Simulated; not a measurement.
CuNbSe2 in space group P6_3/mmc (No. 194; Se on 4f, Nb on 2b, Cu on 2a) at seven volumes, r²SCAN+D4 (plane waves, PAW), shape and atoms relaxed at each. One row is withheld.

```
V (Å³/atom)  P (GPa)  gap on the k-mesh (eV)
-----------  -------  ----------------------
15.978         13.96                    0.75
16.505          8.47                    0.73
17.032          3.86                    0.71
17.559         -0.01                    0.69
18.085         -3.25                    0.66
18.612         -5.93                    0.63
19.139             ?                       ?
```

Q: Fit the shown pressures and predict the withheld one.

A: P = (3/2)B₀(x^(7/2) − x^(5/2))[1 + (3/4)(B′ − 4)(x − 1)] with x = (V₀/V)^(2/3). Least squares on the six rows gives V₀ = 17.558 Å³/atom, B₀ = 118 GPa, B′ = 4.89. At V = 19.139, x = 0.9441 and P = -8.24 GPa. The run itself gave -8.16 GPa.

Q: Do the same for the gap.

A: A parabola in y = ln(V/V₀) gives E_g = 0.69 + (-0.9)y + (-2)y² eV; at y = 0.0862 that is 0.60 eV. The run gave 0.59 eV.

The cell is a constructed one: 2H-NbSe2 with Cu placed in the octahedral sites between its layers; neither database checked (COD, Materials Project) lists it. Whether it is the stable phase at ambient conditions was not checked. The cell was relaxed with r²SCAN+D4 under the symmetry of its start; whether a distortion lowers the energy is not shown. The run is not spin-polarised. Spin–orbit coupling is left out wherever it is not named.

Potentials: the later of the program's two PAW sets.
